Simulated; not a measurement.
The cell below belongs to a search over invented structures; it isn't taken from experiment.

Input and command of a plane-wave DFT calculation:

```yaml
crystal:
  lattice:
    - [3.19965271, 0.0, 0.0]
    - [0.0, 5.21837515, 0.0]
    - [0.0, 0.0, 4.56329325]
  atoms:
    - { symbol: Si, position: [0.0, 0.0, 0.34649999] }
    - { symbol: Si, position: [0.5, 0.5, 0.65350001] }
    - { symbol: Ru, position: [0.0, 0.80800003, 0.86800001] }
    - { symbol: Ru, position: [0.0, 0.19199997, 0.86800001] }
    - { symbol: Ru, position: [0.5, 0.30800003, 0.13199999] }
    - { symbol: Ru, position: [0.5, 0.69199997, 0.13199999] }
basis:
  ecutwfc: 420
kpoints:
  mp_grid: { grid: [5, 3, 4] }
hamiltonian:
  xc: pbe
scf:
  occupations: { method: gaussian, width: 0.2 }
  lower_state_search: "off"
output:
  forces: true
  stress: true
  eigenvalues: true
relax:
  adjacent_minimum: "off"
  f_tol: 0.08
  max_steps: 16
  cell: { stress_tol: 0.8 }
```

```bash
dft run input.yaml --threads 1 --pin off --max-ram 2560MiB --backend cpu --events-out ev --progress --plain --runs-dir out
```

Processor: Intel(R) Xeon(R) Platinum 8375C CPU @ 2.90GHz (Ice Lake), 1 thread, on a host shared with other jobs.

Task: Estimate time, memory and problem size.

Result: About 79 s, peak memory 0.43 GiB. It solves 44 bands at 18 k points (after reduction by symmetry) with about 1633 plane waves (on the last cell), in 107 SCF iterations over 17 ionic steps, the closing evaluation included.
